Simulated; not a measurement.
CoSi2 (fluorite or antifluorite type), relaxed and computed with several functionals (plane waves, PAW).

```csv
functional,a (Å),ΔH_f (eV/atom),B₀ by P(V) fit (GPa)
PBEsol,5.313,-0.58,194
LDA,___,___,___
r²SCAN,5.315,-0.40,197
PBE,5.360,-0.46,178
```

Some entries are withheld; supply them.


- LDA, a (Å): 5.274
- LDA, ΔH_f (eV/atom): -0.62
- LDA, B₀ by P(V) fit (GPa): 203

All cells were relaxed under the symmetry of their starts (and spin orders); stability against distortions was not tested throughout. Rows with no word on spin ran without spin polarisation.

Potentials: the earlier of the program's two PAW sets. The files were generated under PBE; for other functionals the program regenerates the frozen cores, and for LDA and PBEsol the local potential too.

The program is a plane-wave DFT code.

Formation energies count from the lowest solids of the elements computed at the same level, not from gases.
